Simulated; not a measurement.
**How far is this Al₃Fe from the hull?**

The calculation used an electronic-structure code, DFT PBE, scalar-relativistic, plane waves, PAW. All cells share a 420 eV cutoff and Γ-centred k meshes spaced at most about 0.3 Å⁻¹ (about 0.25 or finer for metals, 2π included). Spin is collinear in cells that carry moments; the others ran without spin or lost their moments.

Energies over the elements count from the elements' standard structures at the same level, with no fitted energy shifts.

Temperature and zero-point effects are left out. A magnetic state wasn't ruled out in cells without spin, among them Al3Fe Pmma. Another magnetic order may lie lower.

The competitors are the elements and 7 reference phases of this chemical system (from databases or known types: Al13Fe4, Al3Fe, Al6Fe, AlFe, AlFe2, AlFe3, AlFe4), relaxed at the same level; other known phases may be missing.

The candidate was reached from: a relaxed cell, shaken at random and relaxed again.

```cif
data_structure
_symmetry_space_group_name_H-M 'Pmma'
_symmetry_Int_Tables_number 51
_cell_length_a 6.1472
_cell_length_b 2.8829
_cell_length_c 6.2891
_cell_angle_alpha 90.000
_cell_angle_beta 90.000
_cell_angle_gamma 90.000
_cell_volume 111.45
loop_
_atom_site_label
_atom_site_type_symbol
_atom_site_symmetry_multiplicity
_atom_site_Wyckoff_symbol
_atom_site_fract_x
_atom_site_fract_y
_atom_site_fract_z
_atom_site_occupancy
Al1 Al 2 f 0.25000 0.50000 0.53847 1
Al2 Al 4 i 0.03897 0.00000 0.20738 1
Fe1 Fe 2 f 0.75000 0.50000 0.06158 1
```

Question: Where does it stand against these competitors?

Answer: Not stable. Its formation energy is -0.206 eV/atom. The lowest competing mixture at this composition is this:

```json
{"phase": "AlFe", "space group": "Pm-3m (No. 221)", "source": "Materials Project", "share of atoms": "0.0556", "ΔE_f (eV/atom)": "-0.316"}
{"phase": "Al13Fe4", "space group": "C2/m (No. 12)", "source": "Materials Project", "share of atoms": "0.9444", "ΔE_f (eV/atom)": "-0.322"}
```

The mixture lies at -0.322 eV/atom, and the candidate lies 116 meV/atom above it. The candidate matches no cell in the subsets of the Crystallography Open Database and the Materials Project at hand. It is metastable at best. Whether it is a true minimum wasn't tested by phonons.
